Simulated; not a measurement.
A starting guess for BP:

```xyz
4
Lattice="3.1733 0.0000 0.0000 -1.5867 2.7482 0.0000 0.0000 0.0000 4.4228" Properties=species:S:1:pos:R:3 pbc="T T T"
B      0.0000     0.0000     0.0000
B      0.0000     0.0000     2.2114
P      0.0000     1.8321     1.1057
P      1.5867     0.9161     3.3171
```

**Question.** What pressure does PBE (plane waves, PAW) find here?

**Answer.** 12.2 GPa.

**Question.** Cell and atoms are relaxed under the start's symmetry. What changes?

**Answer.** The volume grows by 7.2 % and the energy changes by -98 meV/atom; space group P6_3/mmc. Structure at the end of this first relaxation, on a coarse k-mesh:
```xyz
4
Lattice="3.0737 0.0000 0.0000 -1.5368 2.6619 0.0000 0.0000 0.0000 5.0531" Properties=species:S:1:pos:R:3 pbc="T T T"
B      0.0000     0.0000     0.0000
B      0.0000     0.0000     2.5265
P      0.0000     1.7746     1.2633
P      1.5368     0.8873     3.7898
```

A made-up cell: these elements were put on the sites of a structure type; neither database checked (COD, Materials Project) lists it. It is not the phase usual at ambient conditions (space group No. 216). The PBE relaxation kept the symmetry of its start; whether a distortion lowers the energy is not shown.

Potentials: the earlier of the program's two PAW sets.
